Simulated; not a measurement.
How far is this Ti₂B₃ from the hull?

Theory: DFT PBE, scalar-relativistic, plane waves, PAW. Settings: cutoff 420 eV, Γ-centred meshes spaced at most about 0.3 Å⁻¹, and about 0.25 Å⁻¹ or finer for metals (2π included), Gaussian smearing. No spin polarisation.

The zero of energy is the elements' standard structures at the same level; no fitted shifts are applied.

These are static total energies at zero pressure.

The competitors are the elements and 5 reference phases of this chemical system (from databases or known types: Ti2B, Ti3B, Ti3B4, TiB, TiB2), relaxed at the same level; other known phases may be missing.

The candidate was reached from: Co3Ge2 type (P-6m2).

```yaml
crystal:
  lattice:
    - [3.62759, 0.00000, 0.00000]
    - [-1.81380, 3.14159, 0.00000]
    - [0.00000, 0.00000, 4.54471]
  atoms:
    - { symbol: Ti, position: [0.00000, 0.00000, 0.00000] }
    - { symbol: Ti, position: [0.33333, 0.66667, 0.50000] }
    - { symbol: B, position: [0.66667, 0.33333, 0.19211] }
    - { symbol: B, position: [0.66667, 0.33333, 0.80789] }
    - { symbol: B, position: [0.00000, 0.00000, 0.50000] }
```

Q: Where does it stand against these competitors?

A: Not stable. Its formation energy is -0.044 eV/atom. The lowest competing mixture at this composition is this:

```tsv
phase	space group	source	share of atoms	ΔE_f (eV/atom)
TiB2	P6/mmm (No. 191)	COD	0.3000	-1.067
Ti3B4	Immm (No. 71)	Materials Project	0.7000	-0.942
```

The mixture lies at -0.979 eV/atom, and the candidate lies 0.93 eV/atom above it. The candidate matches no cell in the subsets of the Crystallography Open Database and the Materials Project at hand. The margin is far too high for a likely synthesis. It holds B–B pairs (shortest 1.75 Å).
